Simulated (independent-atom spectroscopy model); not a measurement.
Angle-resolved photoemission from 0.34 nm Sc on SiO₂

Model calculation of the angle-resolved photoelectron peak ratio of a uniform film on a substrate, with effective attenuation lengths from TPP-2M inelastic mean free paths (nominal band gaps) corrected for elastic scattering by the single-scattering albedo, Dirac-Hartree-Slater cross sections, magic-angle geometry in the dipole approximation. Angles are from the surface normal. Film Sc (2.72 g/cm³) on SiO₂ (2.2 g/cm³), photon energy 1486.7 eV, peaks Sc 2p3/2 (film) and O 1s (substrate).

Attenuation lengths: 2.46 nm for the film peak in the film, 2.20 nm for the substrate peak in the film and 2.59 nm in the substrate.

The ratio is R = R∞·[1 − exp(−d/(L_f cos θ))]/exp(−d/(L_s cos θ)), with L_f and L_s the first two lengths and R∞ = 1.111 the ratio of the bulk signals, which holds the third.

```csv
emission angle (°),film/substrate ratio
0,0.167
10,0.170
20,0.179
30,0.196
40,0.224
45,0.245
50,0.273
55,0.311
```
